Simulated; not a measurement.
**Settings compared: NiAgMo₂**

input.yaml:

```yaml
crystal:
  lattice:
    - [3.197649, 0.0, 0.0]
    - [-1.598824, 2.769247, 0.0]
    - [0.0, -1.846161, 6.662218]
  atoms:
    - { symbol: Ni, position: [0.5, 0.0, 0.5] }
    - { symbol: Ag, position: [0.0, 0.0, 0.0] }
    - { symbol: Mo, position: [0.1155, 0.231, 0.3465] }
    - { symbol: Mo, position: [0.8845, 0.769, 0.6535] }
  symmetry: { tolerance: 0.0003 }
kpoints:
  mp_grid: { grid: [7, 7, 7], shift: [0, 0, 0] }
magnetization:
  spin_polarized: false
scf:
  occupations: { method: tetrahedron }
hamiltonian:
  pseudopotentials: { kind: paw }
  xc: r2scan
basis:
  ecutwfc: 500
output:
  forces: true
  stress: true
  eigenvalues: true
relax:
  max_steps: 40
  cell: {}
```

The command:

```bash
dft run input.yaml --threads 1 --pin off --max-ram 2560MiB --backend cpu --events-out ev --progress --plain --runs-dir out
```

Origin of the cell: a known structure type with other elements, at an estimated volume, so it need not be a known compound.

Output of this run (shortened):

```
SCF iter   1: F=—  HF=-23374.516309 eV  Δρ=5.37e-2  dr2=1.43e0  dr2_τ=1.99e-1
SCF iter   2: F=—  HF=-23374.753014 eV  Δρ=9.24e-2  dr2=3.89e0  dr2_τ=5.27e-2  defer=75  recentre
SCF iter   3: F=—  HF=-23374.493185 eV  Δρ=2.06e-2  dr2=2.05e-1  dr2_τ=1.63e-3  defer=73
SCF iter   4: F=—  HF=-23374.470795 eV  Δρ=5.47e-3  dr2=8.89e-3  dr2_τ=1.32e-4  defer=71
SCF iter   5: F=—  HF=-23374.472490 eV  Δρ=2.57e-3  dr2=2.04e-3  dr2_τ=5.85e-5  defer=71
[… 5 lines left out …]
SCF iter  11: F=—  HF=-23374.473195 eV  Δρ=4.72e-6  dr2=1.41e-8  dr2_τ=1.03e-10  defer=71
SCF iter  12: F=—  HF=-23374.473195 eV  Δρ=7.76e-7  dr2=4.60e-10  dr2_τ=9.28e-12  defer=71
SCF iter  13: F=—  HF=-23374.473195 eV  Δρ=4.46e-7  dr2=1.33e-10  dr2_τ=1.55e-12  defer=72
SCF iter  14: F=—  HF=-23374.473195 eV  Δρ=4.61e-7  dr2=1.05e-10  dr2_τ=7.51e-13
SCF iter  15: F=-23374.473195 eV  HF=-23374.473195 eV  Δρ=2.07e-7  dr2=1.81e-11  dr2_τ=1.68e-13
relax step   1: F+E_penalty+E_count = -23374.473195 eV  Δ(F+E_penalty+E_count) = +0.000e0 eV  max|allowed force component| = 3.339e0 eV/Å  Δτ_max = 0.0000 Å  P = +74.741 GPa  Ω = 58.994 Å³  (15 SCF iters, accepted)
relax step   2: F+E_penalty+E_count = -23376.897021 eV  Δ(F+E_penalty+E_count) = -2.424e0 eV  max|allowed force component| = 8.489e-1 eV/Å  Δτ_max = 0.0333 Å  P = +36.165 GPa  Ω = 65.225 Å³ […]
relax step   3: F+E_penalty+E_count = -23377.921427 eV  Δ(F+E_penalty+E_count) = -1.024e0 eV  max|allowed force component| = 1.201e-1 eV/Å  Δτ_max = 0.0129 Å  P = +16.140 GPa  Ω = 70.226 Å³ […]
relax step   4: F+E_penalty+E_count = -23378.337311 eV  Δ(F+E_penalty+E_count) = -4.159e-1 eV  max|allowed force component| = 1.824e-1 eV/Å  Δτ_max = 0.0145 Å  P = +5.038 GPa  Ω = 73.665 Å³ […]
relax step   5: F+E_penalty+E_count = -23378.520819 eV  Δ(F+E_penalty+E_count) = -1.835e-1 eV  max|allowed force component| = 1.739e-1 eV/Å  Δτ_max = 0.0303 Å  P = +0.264 GPa  Ω = 74.142 Å³ […]
[… 12 lines left out …]
relax step  18: F+E_penalty+E_count = -23382.046487 eV  Δ(F+E_penalty+E_count) = -1.342e-3 eV  max|allowed force component| = 1.157e-2 eV/Å  Δτ_max = 0.0032 Å  P = +0.029 GPa  Ω = 62.245 Å³ […]
relax step  19: F+E_penalty+E_count = -23382.046175 eV  Δ(F+E_penalty+E_count) = +3.121e-4 eV  max|allowed force component| = 6.967e-3 eV/Å  Δτ_max = 0.0013 Å  P = +0.017 GPa  Ω = 62.273 Å³ […]
relax step  20: F+E_penalty+E_count = -23382.047866 eV  Δ(F+E_penalty+E_count) = -1.691e-3 eV  max|allowed force component| = 7.258e-3 eV/Å  Δτ_max = 0.0000 Å  P = +0.025 GPa  Ω = 62.273 Å³  stress off target by 5.17e-2 GPa […]
relax step  21: F+E_penalty+E_count = -23382.048128 eV  Δ(F+E_penalty+E_count) = -2.619e-4 eV  max|allowed force component| = 3.075e-5 eV/Å  Δτ_max = 0.0004 Å  P = +0.000 GPa  Ω = 62.277 Å³ […]
relax step  22: F+E_penalty+E_count = -23382.048131 eV  Δ(F+E_penalty+E_count) = -2.622e-6 eV  max|allowed force component| = 2.995e-5 eV/Å  Δτ_max = 0.0000 Å  P = +0.000 GPa  Ω = 62.277 Å³  stress off target by 5.98e-4 GPa […]
SCF 22 converged in 4 iterations: F = -23382.048131 eV  dr2 = 1.63e-11
basis re-selected at this cell: Δ(F+E_penalty+E_count) = -2.622e-6 eV, ΔP = +0.000 GPa vs the last step (what re-selecting the basis moved, of the pressure what is left beyond the Pulay corre […]
SCF converged after 4 iterations
Stability not checked: this state was not tested for a lower state beside it, because cold or Methfessel-Paxton smearing, or corrected tetrahedra, fill the levels in a way that the test cannot read (fill_not_monotonic; […]
Free energy (F): -23382.048131 eV
Harris-Foulkes:  -23382.048131 eV  (|F-HF|=1.09e-11)
Internal energy: -23382.046729 eV  (E = F + TS)
E sigma→0 (E₀):  -23382.048131 eV
Entropy (-TS):   -0.001401 eV (-0.350 meV/atom)
Fermi energy:    18.205375 eV
--- Per-component energies (eV) ---
  E_band       = -754.720353
  E_kinetic    = 1690.635707
  E_local      = -8536.149773  (includes V_loc(G=0)·N_el)
  E_nonlocal   = 1007.397803
  E_hartree    = 3594.883962
  E_xc         = -613.132874
  E_vxc        = -891.286181  (∫ρ·V_xc dr)
  E_paw        = -12000.996059  (= ΣΔE_a)
  E_vpaw       = -1276.916686  (= ΣTr[D̂ρ^β])
  E_aug_tail   = 0.000303  (compensation charges beyond the density's cutoff)
  E_vtau       = 61.830828  (kinetic-family band-sum trace: ∫τ·v_τ [+ j·A + Jᵃ·Aᵃ] dr)
  E_ewald      = -8523.434012
  E_core_change = -1.251787  (= ΣΔE_core)
  E_smearing   = -0.001401  (= −TS)
  Σ components = -23382.048131   (vs F -23382.048131, Δ=0.00e0)
--- Forces (eV/Å), atoms counted from 1 ---
  atom   1  Ni    -0.000000     0.000000     0.000000
  atom   2  Ag    -0.000000     0.000000     0.000000
  atom   3  Mo     0.000000     0.000000     0.000030
  atom   4  Mo    -0.000000    -0.000000    -0.000030
  max |Σ_I F_I| component: 3.47e-18 eV/Å
--- Stress (GPa, compression-positive) ---
        0.000598       0.000000      -0.000000
        0.000000       0.000598      -0.000000
       -0.000000      -0.000000       0.000061
  P = ⅓ Tr σ = 0.0004 GPa (0.004 kbar)
--- Relaxed structure (19 steps of the walk, 19 accepted, 3 SCFs on fresh bases) ---
  F+E_penalty+E_count = -23382.048131 eV   max|allowed force component| = 2.995e-5 eV/Å   (the final SCF, on the basis selected at the relaxed cell)
  cell:  # Å, volume = 62.2765 Å³
    - [2.694835, -2.432e-7, -6.741e-8]
    - [-1.347417, 2.333795, -6.085e-7]
    - [1.072e-7, -1.555861, 9.902152]
  atoms:
    - { symbol: Ni, position: [0.5, 0.0, 0.500000] }
    - { symbol: Ag, position: [4.122e-19, 8.245e-19, 1.236e-18] }
    - { symbol: Mo, position: [0.095960, 0.191920, 0.287880] }
    - { symbol: Mo, position: [0.904040, 0.808080, 0.712120] }
```

The same input was run again with these changes:

1. `basis.ecutwfc` 500 → "250 eV"; `kpoints.mp_grid.shift` [0, 0, 0] → [0.5, 0.5, 0.5]; `hamiltonian.dispersion` default → d3bjatm
2. `basis.ecutwfc` 500 → "40.4 Ry"; `hamiltonian.hubbard` default → { sites: [{ species: Ni, l: d, u_eff: 6.0 }], double_counting: fll }
3. `scf.lower_state_search` default → full
4. `scf.mixing.algorithm` default → anderson; `scf.mixing.beta` default → 0.9; `scf.mixing.ndim` default → 4; `kpoints.mp_grid.grid` [7, 7, 7] → [5, 5, 5]

```json
{"run": "base", "end": "converged", "SCF iterations": "313", "volume (Å³/atom)": "15.57", "max force component (eV/Å)": "0.000", "gap on mesh (eV)": "none", "moment (μB)": "–", "ΔE(σ→0) (meV/atom)": "0"}
{"run": "1", "end": "relaxation steps ran out", "SCF iterations": "559", "volume (Å³/atom)": "–", "max force component (eV/Å)": "–", "gap on mesh (eV)": "–", "moment (μB)": "–", "ΔE(σ→0) (meV/atom)": "–"}
{"run": "2", "end": "converged", "SCF iterations": "304", "volume (Å³/atom)": "15.54", "max force component (eV/Å)": "0.000", "gap on mesh (eV)": "none", "moment (μB)": "–", "ΔE(σ→0) (meV/atom)": "–"}
{"run": "3", "end": "converged", "SCF iterations": "326", "volume (Å³/atom)": "15.57", "max force component (eV/Å)": "0.000", "gap on mesh (eV)": "none", "moment (μB)": "–", "ΔE(σ→0) (meV/atom)": "0.00"}
{"run": "4", "end": "converged", "SCF iterations": "330", "volume (Å³/atom)": "15.35", "max force component (eV/Å)": "0.000", "gap on mesh (eV)": "none", "moment (μB)": "–", "ΔE(σ→0) (meV/atom)": "-98.61"}
```

Energies are compared only where functional, datasets, charge and starting cell are the same.

Not properties of the system: run 4 (too coarse or loose: `kpoints.mp_grid.grid` = [5, 5, 5]).

Caveats of the base run: forces and stress under tetrahedra may miss the slope of the energy; no spin polarisation, so a magnetic state may lie lower; the k mesh is coarse if the cell is a metal; the relaxation held the start's symmetry, so the end may be a saddle point.

Run 3: the end state was compared with a single point and may differ.

The base run took 3.4 min on 1 thread of Intel(R) Xeon(R) 6975P-C (Granite Rapids), with other jobs on the host, peak memory 0.63 GiB, from the program's own first density.
